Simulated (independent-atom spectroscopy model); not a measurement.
# Electron backscattering and penetration of SrTiO₃

Material: SrTiO₃, density 5.12 g/cm³ (nominal value). Monte Carlo simulation with 6000 electron tracks, free-atom Dirac elastic cross sections and the Joy-Luo stopping power; no straggling, secondaries or channelling.

Beam tilt 0° from the normal.

```tsv
beam (keV)	backscatter coefficient	mean exit energy / beam energy	depth holding 99 % of tracks (nm)	median deposition depth (nm)	radius holding 90 % of exits (nm)
3	0.26	0.67	83	27	42
10	0.25	0.67	550	180	320
30	0.25	0.66	3500	1200	2000
```

Run: 1.6 s of CPU time on 1 thread of Intel(R) Xeon(R) Processor @ 2.60GHz (shared host), peak memory 0.87 GiB.
